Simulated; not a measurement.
H (P6_3/mmc), relaxed and computed with several functionals (plane waves, PAW).

```
functional  a (Å)  c (Å)  V (Å³/atom)  gap (eV)
----------  -----  -----  -----------  --------
PBE+D3(BJ)  3.422  5.036        12.77      8.64
LDA         2.868  4.366         7.77      6.43
PBE         3.883  5.105        16.66      9.32
PBEsol      3.830  4.976        15.80      9.13
r²SCAN      5.217  7.489        44.13     11.24
r²SCAN+D4     [?]    [?]          [?]       [?]
```

What belongs in the gaps?


- r²SCAN+D4, a (Å): 3.484
- r²SCAN+D4, c (Å): 5.354
- r²SCAN+D4, V (Å³/atom): 14.07
- r²SCAN+D4, gap (eV): 9.52

Gas or liquid at ambient conditions: H, P6_3/mmc (H on 4f). Weakly bound layers, chains or molecules computed without a dispersion correction, so cells and soft constants are ill determined: H, P6_3/mmc (H on 4f) with LDA; H, P6_3/mmc (H on 4f) with PBE; H, P6_3/mmc (H on 4f) with PBEsol; H, P6_3/mmc (H on 4f) with r²SCAN. All cells were relaxed under the symmetry of their starts (and spin orders); stability against distortions was not tested throughout.

Potentials: the later of the program's two PAW sets.

The program is a plane-wave DFT code.
